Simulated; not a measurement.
Unnamed-code input:

Unnamed-code input:
```yaml
crystal:
  lattice:
    - [0.0, 3.7491187298, 3.7491187298]
    - [3.7491187298, 0.0, 3.7491187298]
    - [3.7491187298, 3.7491187298, 0.0]
  atoms:
    - { symbol: Y, position: [0.5, 0.5, 0.5] }
    - { symbol: Y, position: [0.75, 0.75, 0.75] }
    - { symbol: Rh, position: [0.625, 0.125, 0.125] }
    - { symbol: Rh, position: [0.125, 0.125, 0.625] }
    - { symbol: Rh, position: [0.125, 0.625, 0.125] }
    - { symbol: Rh, position: [0.125, 0.125, 0.125] }
kpoints:
  mp_grid: { grid: [10, 10, 10] }
hamiltonian:
  xc: r2scan
  pseudopotentials: { kind: paw }
scf:
  occupations: { method: gaussian, width: 0.1 }
relax:
  f_tol: 0.01
  max_steps: 60
  cell: { stress_tol: 0.015 }
output: { eigenvalues: true }
```

Output (shortened):

```
Relaxation: its limit of steps is 60 (relax.max_steps)
Pseudopotentials: kind: paw
Pseudopotential: Y, paw, valence charge 11
Pseudopotential: Rh, paw, valence charge 17
Functional definition: r2SCAN
Crystal: 6 atoms, lattice volume = 105.394 Å³
Basis set: ecut = 500 eV, 2685 PW (Γ), exchange–correlation on 160×160×160 points (64 copies of the dense FFT grid, shifted against one another)
Bands: 54, of which v1, the nominal top of the filled ones, is band 45 counted from 1 (44 counted from 0)
Symmetry: 48 space group operations
Space group: Fd-3m (ITA 227), of the structure as read, at distance tolerance 4.7e-5 Å
k-points: 47 of 1000
PAW frozen core: Y, regenerated for the run's functional
PAW frozen core: Rh, regenerated for the run's functional
Initial wavefunctions: pseudopotential atomic-orbital guess
Eigensolver: davidson
Functional: x = r2scan, c = r2scan; τ floored in thin density (d = 2e-4 eV/Å³)
all-band conjugate gradients solve this SCF's bands
SCF 1 converged in 9 iterations: F = -33385.235022 eV  dr2 = 6.65e-9
relax step   1: F+E_penalty+E_count = -33385.23502199 eV  Δ(F+E_penalty+E_count) = +0.000e0 eV  max|allowed force component| = 1.156e-17 eV/Å  Δτ_max = 0.0000 Å  P = +0.002 GPa  Ω = 105.394 Å³  (9 SCF iters, dr2 threshold 1.00e-7 eV, accepted)
Crystal: 6 atoms, lattice volume = 105.394 Å³
Initial density: handed on by an earlier stage of this run
Initial wavefunctions: pseudopotential atomic-orbital guess (no wavefunctions were taken with the density)
SCF 2 converged in 6 iterations: F = -33385.235022 eV  dr2 = 6.73e-13
relax step   2: F+E_penalty+E_count = -33385.23502200 eV  Δ(F+E_penalty+E_count) = -4.708e-9 eV  max|allowed force component| = 3.084e-18 eV/Å  Δτ_max = 0.0000 Å  P = +0.002 GPa  Ω = 105.394 Å³  stress off target by 1.85e-3 GPa  SCF on the basis re-selected …
SCF converged after 6 iterations
Stability not checked: this state was not tested for a lower state beside it, because too few of the mixer's solves of this state at the end of the SCF gave a …
Free energy (F): -33385.235022 eV
Harris-Foulkes:  -33385.235022 eV  (|F-HF|=7.28e-12)
Internal energy: -33385.220274 eV  (E = F + TS)
E sigma→0 (E₀):  -33385.227648 eV
Entropy (-TS):   -0.014748 eV (-2.458 meV/atom)
Fermi energy:    17.547744 eV
--- Per-component energies (eV) ---
  E_band       = -773.763796
  E_kinetic    = 2909.335141
  E_local      = -9253.429596  (includes V_loc(G=0)·N_el)
  E_nonlocal   = 1523.081555
  E_hartree    = 3422.550200
  E_xc         = -1206.911129
  E_vxc        = -1707.604819  (∫ρ·V_xc dr)
  E_paw        = -20101.729127  (= ΣΔE_a)
  E_vpaw       = -1201.020677  (= ΣTr[D̂ρ^β])
  E_aug_tail   = 0.002454  (compensation charges beyond the density's cutoff)
  E_vtau       = 110.771818  (kinetic-family band-sum trace: ∫τ·v_τ [+ j·A + Jᵃ·Aᵃ] dr)
  E_ewald      = -10676.332028
  E_core_change = -1.787745  (= ΣΔE_core)
  E_smearing   = -0.014748  (= −TS)
  E_closure    = 0.000000  (closes the sum)
  Σ components = -33385.235022   (vs F -33385.235022, Δ=0.00e0)
--- Forces (eV/Å), atoms counted from 1 ---
  atom   1  Y      0.00000000     0.00000000     0.00000000
  atom   2  Y      0.00000000     0.00000000     0.00000000
  atom   3  Rh     0.00000000     0.00000000     0.00000000
  atom   4  Rh     0.00000000     0.00000000     0.00000000
  atom   5  Rh     0.00000000     0.00000000     0.00000000
  atom   6  Rh     0.00000000     0.00000000     0.00000000
  max |Σ_I F_I| component: 9.25e-18 eV/Å
--- Stress (GPa, compression-positive) ---
        0.001850       0.000000       0.000000
        0.000000       0.001850       0.000000
        0.000000       0.000000       0.001850
  P = ⅓ Tr σ = 0.0018 GPa (0.018 kbar)
  The stress holds the Pulay correction. Without it, at fixed plane waves, as pw.x and ABINIT print it: P = -0.0384 GPa
  The stress includes an estimate of the error left by incomplete SCF convergence (largest component  0.0000 GPa …
--- Band table (eV; the first three rows and the last of 47) ---
  k-point 0: bands = ["-62.9428", "-62.8435", "-62.8435", "-62.8435", "-30.5681", "-30.1629", "-30.1629", "-30.1629", "-30.0265", "-30.0265", "-29.7628", "-29.7628", "-29.7628", "-29.7490", "-29.7490", "-29.7490", "-26.4422", "-26.2959", "-5.9695", "-5.9695", …
  k-point 1: bands = ["-62.9410", "-62.8453", "-62.8435", "-62.8435", "-30.5565", "-30.1606", "-30.1576", "-30.1576", "-30.0239", "-30.0239", "-29.7695", "-29.7695", "-29.7643", "-29.7628", "-29.7507", "-29.7507", "-26.4390", "-26.2987", "-5.9729", "-5.9729", …
  k-point 2: bands = ["-62.9360", "-62.8505", "-62.8435", "-62.8435", "-30.5246", "-30.1526", "-30.1438", "-30.1438", "-30.0147", "-30.0147", "-29.8078", "-29.7920", "-29.7920", "-29.7628", "-29.7520", "-29.7520", "-26.4303", "-26.3063", "-5.9812", "-5.9812", …
  k-point 46: bands = ["-62.8933", "-62.8933", "-62.8435", "-62.8435", "-30.2721", "-30.2721", "-30.0437", "-30.0437", "-29.9607", "-29.9607", "-29.9337", "-29.9337", "-29.8347", "-29.8347", "-29.7921", "-29.7921", "-26.3661", "-26.3661", "-6.0541", …
  band table: 54 of 54 bands, residual norms ≤ 1.0e-3 eV
--- Relaxed structure (1 steps of the walk, 1 accepted, 1 SCFs on fresh bases) ---
  F+E_penalty+E_count = -33385.23502200 eV   max|allowed force component| = 3.084e-18 eV/Å   (the final SCF, on the basis selected at the relaxed cell)
to start a new deck from the relaxed geometry:
  cell:  # Å, volume = 105.3944 Å³
    - [0.0, 3.7491187298, 3.7491187298]
    - [3.7491187298, 0.0, 3.7491187298]
    - [3.7491187298, 3.7491187298, 0.0]
  atoms:
    - { symbol: Y, position: [0.5, 0.5, 0.5] }
    - { symbol: Y, position: [0.7500000000000001, 0.7500000000000001, 0.7500000000000001] }
    - { symbol: Rh, position: [0.625, 0.125, 0.125] }
    - { symbol: Rh, position: [0.125, 0.125, 0.625] }
    - { symbol: Rh, position: [0.125, 0.625, 0.125] }
    - { symbol: Rh, position: [0.125, 0.125, 0.125] }
```

Cost: roughly 40 core-seconds on shared cores.

The first step of the workflow began from a Materials Project structure, measured or hypothetical; the Crystallography Open Database files this formula in space group No. 227, but the cells were not matched. Whether it is the stable phase at ambient conditions was not checked. The cell was relaxed with r²SCAN under the symmetry of its start; its stability against distortions is not shown here. The run is not spin-polarised. Scalar-relativistic: spin–orbit coupling is off unless named, which matters more the heavier the elements.

Potentials: the later of the program's two PAW sets.

The unnamed code is a plane-wave DFT program.
